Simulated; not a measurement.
In PBEsol (plane waves, PAW), LaWN3 in the trigonal phase (R3c; La on 6a, W on 6a, N on 18b) relaxes to a = 5.648 Å, c = 13.730 Å. Against the elements it lies at -1.14 eV/atom, with no fitted shifts.

It is gapped at this level: 0.98 eV (indirect). The screened hybrid HSE06 puts the gap at 1.74 eV. Gap from PBEsol with spin–orbit coupling: 0.93 eV. Electrons at the band edge weigh 0.55, 0.69, 0.76 mₑ (principal values). The hole mass is 1.00, 2.3, 2.6 mₑ (principal values).

An equation-of-state fit gives a bulk modulus of 195 GPa. The relaxed-ion elastic constants in GPa are C11 = 349, C12 = 192, C13 = 113, C14 = 43.9, C33 = 302, C44 = 63.7. The elastic constants imply a Debye temperature near 373 K. Perturbation theory gives ε∞ = 15.6 (xx = yy), 12.6 (zz). Letting the ions move raises it to ε0 = 108 (xx = yy), 41.9 (zz). Born charges are La +4.40, W +9.10, N -4.50 e. The phonon dispersion is stable (no imaginary branch). Without the LO–TO term the highest mode at Γ lies at 973 cm⁻¹.

The workflow started from a Materials Project entry (that database holds measured and hypothetical structures alike); the Crystallography Open Database copy checked does not list it. Its standing as an ambient phase is unchecked. The PBEsol relaxation kept the symmetry of its start. No spin polarisation was allowed. The references are the lowest solids computed at this level, not always the standard phases (solids in place of the gases). Scalar-relativistic: spin–orbit coupling is off unless named, which matters more the heavier the elements.

Potentials: the later of the program's two PAW sets.
